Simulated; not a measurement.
**Polymorphs of CsP2**

Computed with DFT PBE, scalar-relativistic, plane waves, PAW. Settings: cutoff 420 eV, Γ-centred meshes spaced at most about 0.3 Å⁻¹, and about 0.25 Å⁻¹ or finer for metals (2π included), Gaussian smearing. No spin polarisation.

Formation energies are uncorrected and refer to the elements' standard structures at the same level. The references include black phosphorus.

These are static total energies at zero pressure. Larger cells and other orderings weren't all tried, so the list isn't exhaustive. In Immm, P4/mmm, Fm-3m an odd number of electrons in the primitive cell allows no gap without spin; a larger cell or a magnetic state could open one. The reference form of P is held partly by dispersion forces, which this level lacks.

Invented guesses were relaxed alike, and ends that match in structure were merged. ΔE counts from the first row. The ends were matched against large subsets of the Crystallography Open Database and the Materials Project, so a missing match doesn't prove that a structure is unreported.

```csv
#,reached from,type and space group,atoms,Å³/atom,coordination,ΔE (meV/atom),gap on mesh (eV),in databases
1,random cell with space group Pccm,Pccm (No. 49),6,34.6,Cs 4+8,0,0.00,no match
2,"CrCl2 type (Pnnm), changed on relaxing",Immm (No. 71),3,40.3,Cs 10,144,0.00,no match
3,"ordered vacancies on the cation sites of zinc blende, changed on relaxing",P4/mmm (No. 123),3,25.9,Cs 8,244,0.00,no match
4,fluorite type (Fm-3m),"fluorite, Fm-3m (No. 225)",3,34.7,Cs 8,1684,0.00,no match
```

The lowest: Space group Pccm (No. 49), orthorhombic, a = 3.486 Å, b = 5.547 Å, c = 10.748 Å. Cs has 2 Cs at 3.49 Å, 4 P at 3.52 Å and 8 P at 4.30–4.45 Å; P is surrounded by 2 P at 2.19–2.20 Å, 2 P at 3.49 Å and 2 Cs at 3.52 Å. Its energy over the elements is −0.23 eV/atom. It lies below the elements, which doesn't yet make it stable against other compounds or structures. An observed structure of this formula, if there is one, may be missing.

```
Cs P
1.0
     3.48621    0.00000    0.00000
     0.00000    5.54712    0.00000
     0.00000    0.00000   10.74762
Cs P
2 4
Direct
  0.50000 0.00000 0.25000
  0.50000 0.00000 0.75000
  0.24882 0.62042 0.00000
  0.75118 0.37958 0.00000
  0.75118 0.62042 0.50000
  0.24882 0.37958 0.50000
```

The second: Space group Immm (No. 71), orthorhombic, a = 4.775 Å, b = 5.599 Å, c = 9.038 Å. Cs has 2 P at 3.53 Å and 8 P at 3.81 Å; P is surrounded by 1 P at 1.98 Å, 1 Cs at 3.53 Å and 4 Cs at 3.81 Å. Counting P atoms around Cs, the first has Cs 4+8 and the second has Cs 10. The first holds P–P chains (shortest 2.19 Å); the second holds P–P pairs (shortest 1.98 Å). Cells relaxed within their symmetry can be saddle points.

```
Cs P
1.0
    -2.38737    2.79959    4.51888
     2.38737   -2.79959    4.51888
     2.38737    2.79959   -4.51888
Cs P
1 2
Direct
  0.00000 0.00000 0.00000
  0.39058 0.39058 0.00000
  0.60942 0.60942 0.00000
```

Some structure types and database cells were kept out of the candidates from the start, so a known form may be missing.
